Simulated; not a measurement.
A starting guess for BAs:

```yaml
crystal:
  lattice:
    - [2.68626, 0.00000, 0.00000]
    - [0.00000, 2.68626, 0.00000]
    - [0.00000, 0.00000, 2.68626]
  atoms:
    - { symbol: B, position: [0.00000, 0.00000, 0.00000] }
    - { symbol: As, position: [0.50000, 0.50000, 0.50000] }
```

What pressure does DFT-r²SCAN with PAW potentials find here?

48.5 GPa.

Cell and atoms are relaxed under the start's symmetry. What changes?

The volume grows by 29.9 % and the energy changes by -345 meV/atom; space group Pm-3m. Structure at the end of this first relaxation, on a coarse k-mesh:
```yaml
crystal:
  lattice:
    - [2.93130, 0.00000, 0.00000]
    - [0.00000, 2.93130, 0.00000]
    - [0.00000, 0.00000, 2.93130]
  atoms:
    - { symbol: B, position: [0.00000, 0.00000, 0.00000] }
    - { symbol: As, position: [0.50000, 0.50000, 0.50000] }
```

The cell is a constructed one: a structure type filled with these elements; neither database checked (COD, Materials Project) lists it. It is not the phase usual at ambient conditions (space group No. 216). Symmetry was held in the r²SCAN relaxation; its stability against distortions is not shown here.

Potentials: the later of the program's two PAW sets.
